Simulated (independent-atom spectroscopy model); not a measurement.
**KSbWO₆: calculated X-ray and electron spectroscopy data**

Density 5.197 g/cm³ (from a DFT-relaxed cell); formula mass 441 g/mol; mass fractions K 8.9 %, Sb 27.6 %, W 41.7 %, O 21.8 %.

**Electron mean free paths.** Computed with TPP-2M (inelastic) and free-atom Dirac partial waves (elastic, transport); the effective attenuation length for overlayers is L = λ(1 − 0.738 ω) with albedo ω = λ/(λ + λ_tr). The TPP-2M gap parameter is set to 0, which shortens the paths if the solid is an insulator. Both formulas are extrapolated above 2 keV.

TPP-2M valence count per formula unit: 48; free-electron plasmon energy 21.7 eV.

```tsv
energy (eV)	inelastic λ (nm)	elastic (nm)	transport (nm)	albedo	attenuation length (nm)
200	0.665	0.517	1.67	0.285	0.525
300	0.841	0.646	2.37	0.262	0.679
1400	2.53	1.60	11.6	0.180	2.20
1470	2.63	1.65	12.2	0.177	2.29
2000	3.36	2.01	18.1	0.157	2.97
2440	3.94	2.28	23.6	0.143	3.52
3000	4.65	2.61	31.1	0.130	4.21
5000	7.09	3.67	63.9	0.100	6.57
```

**Photoelectron survey.** Peak areas are calculated for a homogeneous solid (computed cross sections, dipole angular factors, TPP-2M paths, tabulated binding energies of the elements, no chemical shifts). The TPP-2M gap parameter is set to 0, which shortens the paths if the solid is an insulator. At this photon energy non-dipole terms are ignored and TPP-2M is extrapolated. Listed are full shells bound by more than 14 eV, with kinetic energy above 150 eV and area above 1 % of the strongest (a doublet is listed only if both partners pass the cuts on binding and kinetic energy, and then whole if its stronger partner passes 1 %); Auger lines and the 2s levels of N, O and F are left out, and shallow levels are bands in real solids.

Conditions: photon energy 2984.3 eV, 60° between source and analyser.

```
binding energy (eV)  assignment  relative intensity
               31.4     W 4f7/2                 7.3
               32.1    Sb 4d5/2                 3.8
               33.3    Sb 4d3/2                 2.7
               33.6     W 4f5/2                 5.9
               36.8     W 5p3/2                 3.7
               45.3     W 5p1/2                 1.9
               75.6        W 5s                 1.9
               95.6       Sb 4p                10.9
              153.2       Sb 4s                 3.7
              243.5     W 4d5/2                30.0
              255.9     W 4d3/2                21.5
              294.6     K 2p3/2                 4.1
              297.3     K 2p1/2                 2.1
              378.6        K 2s                 7.3
              423.6     W 4p3/2                22.5
              490.4     W 4p1/2                10.7
              528.2    Sb 3d5/2                25.5
              532.0        O 1s                33.4
              537.5    Sb 3d3/2                17.9
              594.1        W 4s                 8.5
              766.4    Sb 3p3/2                31.7
              812.7    Sb 3p1/2                16.4
              940.0       Sb 3s                13.0
             1809.0     W 3d5/2               100.0
             1872.0     W 3d3/2                68.1
             2281.0     W 3p3/2                33.3
             2575.0     W 3p1/2                 9.7
             2820.0        W 3s                 4.1
```
